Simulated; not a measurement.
# Sr₄Nb₃PO₁₄: gradients before and after relaxing the atoms

Start: a Materials Project structure (computed, not necessarily an observed phase).

```
Sr Nb P O
1.0
     4.04962    0.00000    0.00000
     0.04336    5.73701    0.00000
     2.00826    0.88199   13.37119
Sr Nb P O
4 3 1 14
Direct
  0.29944 0.05106 0.40335
  0.70974 0.55303 0.58210
  0.47998 0.47101 0.09861
  0.54293 0.95509 0.92070
  0.84324 0.52506 0.31688
  0.16342 0.00424 0.67549
  0.06632 0.44225 0.87226
  0.01086 0.01069 0.13852
  0.38978 0.98449 0.12496
  0.55028 0.40463 0.89772
  0.88353 0.75394 0.17850
  0.08776 0.11891 0.82417
  0.80566 0.77880 0.39345
  0.19896 0.28686 0.60149
  0.21793 0.81293 0.56382
  0.78439 0.30138 0.42493
  0.94329 0.12089 0.03438
  0.00734 0.63818 0.98222
  0.89294 0.19795 0.21648
  0.11918 0.64497 0.76194
  0.35053 0.49213 0.29358
  0.65259 0.97176 0.69443
```

Atom numbers follow the list; atoms alike are taken as one site, whose name carries the number of the first.

Level of theory: DFT, PBE, plane waves and PAW, scalar-relativistic, 420 eV cutoff, Γ-centred 6×4×2 k-points, Fermi–Dirac smearing 0.02 eV.

The largest force at the start is 0.72 eV/Å. Relaxing the ions at fixed cell moves them by 0.292 Å at most (atom 19, O) and 0.180 Å rms.

```tsv
site	atom	moved (Å)	first shell before	first shell after	V_zz before (10²¹ V/m²)	η before
Sr1	1	0.282	5 O at 2.47–2.57 Å; also 1 O at 2.84 Å	7 O at 2.50–2.97 Å	8.41	0.43
Sr2	2	0.167	9 O at 2.51–3.22 Å; also 1 O at 3.57 Å	9 O at 2.49–3.20 Å; also 1 O at 3.58 Å	9.93	0.65
Sr3	3	0.059	12 O at 2.61–3.22 Å; also 1 Sr at 3.54 Å	12 O at 2.59–3.35 Å; also 2 P at 3.14–3.32 Å, 1 Sr at 3.52 Å	-3.33	0.47
Sr4	4	0.128	10 O at 2.54–3.19 Å; also 2 O at 3.49–3.52 Å, 1 Sr at 3.54 Å	4 O at 2.56–2.57 Å; also 5 O at 2.76–2.99 Å	-5.90	0.68
Nb5	5	0.249	6 O at 1.84–2.38 Å	5 O at 1.80–2.16 Å	5.87	0.86
Nb6	6	0.189	6 O at 1.84–2.30 Å	6 O at 1.85–2.30 Å	-4.16	0.43
Nb7	7	0.156	5 O at 1.82–2.08 Å	5 O at 1.82–2.05 Å	-14.49	0.45
P	8	0.133	4 O at 1.53–1.60 Å	4 O at 1.52–1.59 Å	2.10	0.85
O14	14	0.179	1 Nb at 1.84 Å	1 Nb at 1.85 Å	-1.51	0.36
O16	16	0.206	1 Nb at 1.87 Å	1 Nb at 1.87 Å	1.57	0.74
O18	18	0.132	1 Nb at 1.91 Å	1 Nb at 1.88 Å	-1.97	0.20
O19	19	0.292	1 P at 1.58 Å	1 P at 1.58 Å	10.07	0.17
O22	22	0.170	2 Nb at 2.04–2.05 Å, angle 163°	2 Nb at 1.92–2.17 Å, angle 163°	3.12	0.33
```

Task: How do the gradients change?

Result: 

```
site  atom  V_zz after  η after  change of V_zz
 Sr1     1        7.97     0.44           -0.44
 Sr2     2       10.04     0.62           +0.11
 Sr3     3        1.53     0.54               –
 Sr4     4       -5.82     0.29           +0.08
 Nb5     5        9.48     0.85           +3.61
 Nb6     6       -8.76     0.43           -4.60
 Nb7     7      -14.34     0.49           +0.15
   P     8       -1.68     0.94               –
 O14    14       -1.37     0.76           +0.14
 O16    16       -1.27     0.98               –
 O18    18       -2.33     0.50           -0.36
 O19    19       10.28     0.14           +0.21
 O22    22        2.35     0.35           -0.77
```

The largest change of V_zz along a kept axis is on Nb6, from -4.16 to -8.76. In per cent, |V_zz| changes by -5 to +1 on Sr, -1 to +110 on Nb, -25 to +18 on O (all sites that start above 0.5, bar those whose gradient vanishes or changes sign or whose main axis turns by over 40°). Where |V_zz| stays above 0.1 and the axes keep their order, η moves most on O14, from 0.36 to 0.76. On Sr3, P, O16 the largest principal value lies along another axis in the second run, so the two V_zz can't be compared directly. The table leaves out 9 of the 22 sites, with |V_zz| up to 11.52; their tensors move by 2.12 at most along any direction. The statements above cover all sites.

Without spin–orbit coupling (the program notes it for Nb and Sr) the gradients can shift by some per cent, and by up to a factor of two, as the program warns.

Time and hardware: of two timed runs behind this (inputs of 22 atoms), the shorter needed 4.4 min of wall time and the longer 19 min, on 2 threads of Intel Xeon at 2.5 GHz (Skylake/Cascade Lake). Launch command: `dft run input.yaml --threads 2 --pin off --max-ram 5120MiB --backend cpu --events-out ev --progress --plain --runs-dir out`. The hosts were shared, so the times are rough. The program was a development build.
